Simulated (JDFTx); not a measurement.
YSi(111) slab cut from bulk YSi (space group Cmcm, indices of the conventional cell, lattice of the Materials Project entry mp-9972, not re-optimised): 14 atoms in 14 planes, a 1x1 cell of 31.48 Å² (|a| = 5.702, |b| = 5.751 Å), 8.9 Å between the outermost planes, Y outermost, slab composition Y8Si6, cell height 24.9 Å, 4×4×1 k mesh, Fermi smearing 0.01 Ha, no spin polarisation. Whether this polymorph is the ambient one wasn't checked.

Level of theory: PBE, GBRV ultrasoft potentials, plane waves to 20/100 Ha; code: a modified build of JDFTx. Vacuum. The outer atoms relax from bulk positions, keeping the cell's symmetry; the lattice is not PBE's own optimum in this code, and that strain can shift the moves by a few hundredths of an ångström. Input:

```
lattice \
  10.7750873101 3.0448987727 0.0000000000 \
  0.0000000000 10.4321702187 0.0000000000 \
  0.0000000000 0.0000000000 47.0541805032
coords-type Lattice
ion Si 0.7717104930 0.1680759370 -0.1468449260 1
ion Si 0.5583528480 0.0051511090 -0.0747208380 0
ion Si 0.9079883790 0.6858247270 -0.0360620440 0
ion Si 0.6946307330 0.5228999000 0.0360620440 0
ion Si 0.0442662640 0.2035735180 0.0747208380 0
ion Si 0.8309086190 0.0406486900 0.1468449260 1
ion Y 0.3007280150 0.0211129430 -0.1782906470 1
ion Y 0.8930574400 0.6343653130 -0.1540580000 1
ion Y 0.4370059010 0.5388617330 -0.0675077650 0
ion Y 0.0293353250 0.1521141040 -0.0432751170 0
ion Y 0.5732837860 0.0566105240 0.0432751170 0
ion Y 0.1656132110 0.6698628940 0.0675077650 0
ion Y 0.7095616720 0.5743593140 0.1540580000 1
ion Y 0.3018910970 0.1876116850 0.1782906470 1
ion-species pseudo/si_pbe_v1.upf
ion-species pseudo/y_pbe_v1.4.upf
elec-cutoff 20 100
elec-ex-corr gga-PBE
coulomb-interaction Slab 001
coulomb-truncation-embed 0 0 0
kpoint-folding 4 4 1
elec-smearing Fermi 0.01
lcao-params 10
elec-n-bands 76
electronic-scf nIterations 100 energyDiffThreshold 1e-07
ionic-minimize nIterations 10 energyDiffThreshold 1e-5 knormThreshold 4e-4
dump-name vac.$VAR
dump End State Ecomponents EigStats BandEigs Forces ElecDensity IonicPositions Fillings Kpoints Dtot
```

Q: How far do the free atoms of the upper face move along the normal, and how much energy is released?

A: Y (atom 14) -0.13 Å, Y (atom 13) -0.08 Å, Si (atom 6) 0.03 Å (positive: outward). The free energy falls by 0.258 eV per cell, 66 mJ/m².
